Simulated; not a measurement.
**YNbTl and its competing phases**

Method: DFT PBE, scalar-relativistic, plane waves, PAW. All cells share a 420 eV cutoff and Γ-centred k meshes spaced at most about 0.3 Å⁻¹ (about 0.25 or finer for metals, 2π included). No spin polarisation.

Formation energies are uncorrected and refer to the elements' standard structures at the same level.

All energies are static (0 K, no zero-point motion). These runs have no spin–orbit coupling, which can matter for Tl.

The competitors are the elements and 5 reference phases of this chemical system (from databases or known types: Nb3Tl, Y3Tl5, Y5Tl3, YTl, YTl3), relaxed at the same level; other known phases may be missing.

The candidate was reached from: PrSiRu type (P4/nmm).

```
Y Nb Tl
1.0
     4.22141    0.00000    0.00000
     0.00000    4.22141    0.00000
     0.00000    0.00000    8.26137
Y Nb Tl
2 2 2
Direct
  0.50000 0.00000 0.66266
  0.00000 0.50000 0.33734
  0.00000 0.00000 0.00000
  0.50000 0.50000 0.00000
  0.50000 0.00000 0.26203
  0.00000 0.50000 0.73797
```

Question: Is it stable, and against what?

Answer: Not stable. Its formation energy is -0.075 eV/atom. The lowest competing mixture at this composition is this:

| phase | space group | source | share of atoms | ΔE_f (eV/atom) |
| --- | --- | --- | --- | --- |
| Nb | - | element | 0.3333 | 0.000 |
| YTl | Pm-3m (No. 221) | COD | 0.6667 | -0.379 |

The mixture lies at -0.253 eV/atom, and the candidate lies 178 meV/atom above it (177 meV/atom from unrounded values). The candidate matches no cell in the subsets of the Crystallography Open Database and the Materials Project at hand. It is metastable at best. Whether it is a true minimum wasn't tested by phonons.
